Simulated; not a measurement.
**PbO: gradients before and after relaxing the atoms**

Start: an entry of the Crystallography Open Database (COD).

```
Pb O
1.0
     3.97440    0.00000    0.00000
     0.00000    3.97440    0.00000
     0.00000    0.00000    5.02200
Pb O
2 2
Cartesian
  0.0000 1.9872 1.1807
  1.9872 0.0000 3.8413
  0.0000 0.0000 0.0000
  1.9872 1.9872 0.0000
```

Atoms are numbered from 1 in the order listed; like atoms form one site, named after its first atom.

The numbers come from a DFT calculation (PBE, plane waves and PAW, scalar-relativistic, 420 eV cutoff, Γ-centred 8×8×7 k-points, Fermi–Dirac smearing 0.01 eV).

The largest force at the start is 0.45 eV/Å. Relaxing the ions at fixed cell moves them by 0.026 Å at most (atom 1, Pb) and 0.018 Å rms.

| site | atom | moved (Å) | first shell before | first shell after | V_zz before (10²¹ V/m²) | η before |
| --- | --- | --- | --- | --- | --- | --- |
| Pb | 1 | 0.026 | 4 O at 2.31 Å | 4 O at 2.32 Å | -22.7 | 0.00 |
| O | 3 | 0.000 | 4 Pb at 2.31 Å | 4 Pb at 2.32 Å | -0.29 | 0.00 |

**Question.** What are V_zz and η after the relaxation?

**Answer.** 

```json
{"site": "Pb", "atom": "1", "V_zz after": "-23.5", "η after": "0.00", "change of V_zz": "-0.80"}
{"site": "O", "atom": "3", "V_zz after": "0.21", "η after": "0.00", "change of V_zz": "+0.50"}
```

The largest change of V_zz is on Pb, from -22.7 to -23.5. In per cent, |V_zz| changes by +4 on Pb (all sites that start above 0.5). V_zz changes sign on O (same axis).

Before: At this cell the principal stresses reach 5 GPa in size with PBE, which can matter for small gradients. Spin–orbit coupling is left out, which by the program's warning shifts gradients at and beside heavy atoms such as Pb by some per cent, and by up to a factor of two.
After: Spin–orbit coupling is left out, which by the program's warning shifts gradients at and beside heavy atoms such as Pb by some per cent, and by up to a factor of two.

Cost: of two timed runs behind this (inputs of 4 atoms), the shorter took 18 s of wall time and the longer 45 s, on one thread of Arm Neoverse N1. Launch command: `dft run input.yaml --threads 1 --pin off --max-ram 3072MiB --backend cpu --events-out ev --progress --plain --runs-dir out`. The hosts were shared, and the program was a development build.
